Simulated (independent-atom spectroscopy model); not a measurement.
**X-ray reflectivity of Co / V / BaTiO₃ / SiC**

Simulated: specular X-ray reflectivity by Parratt recursion with Névot-Croce roughness and Henke factors; no beam divergence or background; θ is the grazing angle of incidence, not 2θ. Photon energy 17479.3 eV; layers from the top.

| layer | density (g/cm³) | thickness (nm) | roughness of its top (nm) |
| --- | --- | --- | --- |
| Co | 8.86 | 50.7 | 0.7 |
| V | 5.84 | 2.57 | 0.15 |
| BaTiO₃ | 5.96 | 43.6 | 0.85 |
| SiC | 3.21 | substrate | 0.37 |

(θ (°), log₁₀ R): (0.060, -0.01), (0.070, -0.01), (0.080, -0.01), (0.090, -0.02), (0.100, -0.02), (0.110, -0.02), (0.120, -0.03), (0.130, -0.03), (0.140, -0.03), (0.150, -0.04), (0.160, -0.05), (0.170, -0.06), (0.180, -0.09), (0.190, -0.19), (0.200, -0.46), (0.210, -0.83), (0.220, -0.91), (0.230, -1.26), (0.240, -1.14), (0.250, -1.55), (0.260, -1.38), (0.270, -1.59), (0.280, -1.81), (0.290, -1.70), (0.300, -1.79), (0.310, -2.25), (0.320, -1.91), (0.330, -2.00), (0.340, -2.78), (0.350, -2.06), (0.360, -2.29), (0.370, -2.51), (0.380, -2.70), (0.390, -2.24), (0.400, -2.76), (0.410, -3.02), (0.420, -2.59), (0.430, -2.54), (0.440, -3.22), (0.450, -3.24)

The reflectivity stays below one half from 0.2° on. Away from its ends the grid shows 7 minima deeper than 0.02 in log₁₀ R, and log₁₀ R is -3.2 at 0.45°. Above the critical angle this step would barely resolve the fastest fringes.
